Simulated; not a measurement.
Relaxed ZrO2 (polar-ZrO2 type, space group Pca2_1):

```
ZrO2
1.0
    5.32380     0.00000     0.00000
    0.00000     5.09807     0.00000
    0.00000     0.00000     5.12809
Zr O
4 8
Direct
  0.03061   0.26578   0.24988
  0.96939   0.73422   0.74988
  0.53061   0.73422   0.24988
  0.46939   0.26578   0.74988
  0.36449   0.06507   0.10466
  0.63551   0.93493   0.60466
  0.86449   0.93493   0.10466
  0.13551   0.06507   0.60466
  0.22603   0.53462   0.00146
  0.77397   0.46538   0.50146
  0.72603   0.46538   0.00146
  0.27397   0.53462   0.50146
```

The atoms are displaced by Q × the pattern below (from a DFPT mode at Γ, largest move 1; Q in Å), at fixed cell.

```json
[
 {"atom": "Zr1", "x": "-0.060", "y": "0.226", "z": "0.445"},
 {"atom": "Zr2", "x": "-0.060", "y": "0.226", "z": "-0.445"},
 {"atom": "Zr3", "x": "0.060", "y": "0.226", "z": "-0.445"},
 {"atom": "Zr4", "x": "0.060", "y": "0.226", "z": "0.445"},
 {"atom": "O5", "x": "-0.327", "y": "-0.640", "z": "-0.520"},
 {"atom": "O6", "x": "-0.327", "y": "-0.640", "z": "0.520"},
 {"atom": "O7", "x": "0.327", "y": "-0.640", "z": "0.520"},
 {"atom": "O8", "x": "0.327", "y": "-0.640", "z": "-0.520"},
 {"atom": "O9", "x": "0.003", "y": "-0.647", "z": "-0.762"},
 {"atom": "O10", "x": "0.003", "y": "-0.647", "z": "0.762"},
 {"atom": "O11", "x": "-0.003", "y": "-0.647", "z": "0.762"},
 {"atom": "O12", "x": "-0.003", "y": "-0.647", "z": "-0.762"}
]
```

These are PBE (plane waves to 420 eV, PAW, scalar-relativistic) values and carry that method's errors. k mesh 5×5×5 (Γ-centred), Fermi-Dirac smearing 0.05 eV. ZrO2 is run without spin polarisation. ZrO2 was relaxed with its symmetry unable to fall.

At one point of the scan the forces (eV/Å) are:

```json
[
 {"atom": "Zr1", "Fx": "-0.079", "Fy": "0.493", "Fz": "0.945"},
 {"atom": "Zr2", "Fx": "-0.074", "Fy": "0.572", "Fz": "-0.933"},
 {"atom": "Zr3", "Fx": "0.074", "Fy": "0.572", "Fz": "-0.933"},
 {"atom": "Zr4", "Fx": "0.079", "Fy": "0.493", "Fz": "0.945"},
 {"atom": "O5", "Fx": "-0.200", "Fy": "-0.159", "Fz": "-0.230"},
 {"atom": "O6", "Fx": "-0.040", "Fy": "-0.335", "Fz": "0.129"},
 {"atom": "O7", "Fx": "0.040", "Fy": "-0.335", "Fz": "0.129"},
 {"atom": "O8", "Fx": "0.200", "Fy": "-0.159", "Fz": "-0.230"},
 {"atom": "O9", "Fx": "-0.145", "Fy": "-0.173", "Fz": "-0.261"},
 {"atom": "O10", "Fx": "0.201", "Fy": "-0.399", "Fz": "0.350"},
 {"atom": "O11", "Fx": "-0.201", "Fy": "-0.399", "Fz": "0.350"},
 {"atom": "O12", "Fx": "0.145", "Fy": "-0.173", "Fz": "-0.261"}
]
```

Problem. Which point is it?
A) Q = -0.140 Å
B) Q = -0.093 Å
C) Q = -0.233 Å
D) Q = -0.047 Å

Solution. A, Q = -0.140 Å

(For displaced atoms, the force is minus the slope of the energy, and its curvature is a force constant, which sets phonon frequencies.)
